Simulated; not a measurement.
Data:

GaNi$_{3}$N:
```cif
data_GaNNi3
_chemical_formula_sum 'Ga1 N1 Ni3'
_space_group_name_H-M_alt 'P 1'
_space_group_IT_number 1
_cell_length_a 3.78410
_cell_length_b 3.78410
_cell_length_c 3.78410
_cell_angle_alpha 90.000
_cell_angle_beta 90.000
_cell_angle_gamma 90.000
loop_
_space_group_symop_operation_xyz
  'x, y, z'
loop_
_atom_site_label
_atom_site_type_symbol
_atom_site_fract_x
_atom_site_fract_y
_atom_site_fract_z
_atom_site_occupancy
Ga1 Ga 0.00000 0.00000 0.00000 1
N1 N 0.50000 0.50000 0.50000 1
Ni1 Ni 0.00000 0.50000 0.50000 1
Ni2 Ni 0.50000 0.50000 0.00000 1
Ni3 Ni 0.50000 0.00000 0.50000 1
```

This is the PBE-relaxed structure.

**Question.** All from PBE (plane waves, PAW), unless another level is named. Predict the electronic character.

**Answer.** metallic (no gap).

**Question.** And the density of states at the Fermi level?

**Answer.** 0.39 states/eV per atom (mean over ±0.08 eV).

**Question.** Predict the formation energy from the elements (no fitted shifts).

**Answer.** -0.11 eV/atom.

**Question.** What about the gap with spin–orbit coupling?

**Answer.** none (metallic).

Space group Pm-3m (anti-perovskite). The cell is a constructed one: a structure type filled with these elements; neither database checked (COD, Materials Project) lists it. Whether it is the stable phase at ambient conditions was not checked. The cell was relaxed with PBE under the symmetry of its start; whether a distortion lowers the energy is not shown. The workflow began spin-polarised and lost its moments. The references are the lowest solids computed at this level, not always the standard phases (solids in place of the gases). Spin–orbit coupling is left out wherever it is not named.

Potentials: the earlier of the program's two PAW sets.
